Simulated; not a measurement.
**A sublattice moved along a line in Mo$_{2}$N**

Theory: DFT PBE, scalar-relativistic, plane waves, PAW. Settings: plane waves to 420 eV, k-mesh 16×16×16 (Γ-centred), Gaussian smearing 0.15 eV. No spin polarisation. Energies are free energies at this smearing, counted from the undisturbed cell; pressure is positive in compression.

The undisturbed cell (relaxed at this level; it needn't be the usual structure):

```
Mo N
1.0
    -2.12672    2.12672    4.01470
     2.12672   -2.12672    4.01470
     2.12672    2.12672   -4.01470
Mo N
4 2
Direct
  0.26068 0.26068 0.00000
  0.01068 0.51068 0.50000
  0.48932 0.98932 0.50000
  0.73932 0.73932 0.00000
  0.00000 0.00000 0.00000
  0.75000 0.25000 0.50000
```

Every N atom is moved by x along the Cartesian unit vector (0.000, 1.000, 0.000); the cell and all other atoms stay fixed. The cell is metallic on the mesh throughout.

| x (Å) | ΔE (meV/cell) | force along x on the moved atoms (eV/Å) |
| --- | --- | --- |
| -0.2000 | 306.5 | 3.62 |
| -0.1000 | 65.6 | 1.40 |
| 0.0000 | 0.0 | 0.00 |
| 0.1500 | 158.6 | -2.36 |

Time and hardware: 4 of the runs behind this (PBE single point; inputs of 6 atoms) needed 46 s to 3.2 min of wall time each, on one thread of Arm Neoverse V2. The hosts were shared, and the program was a development build.
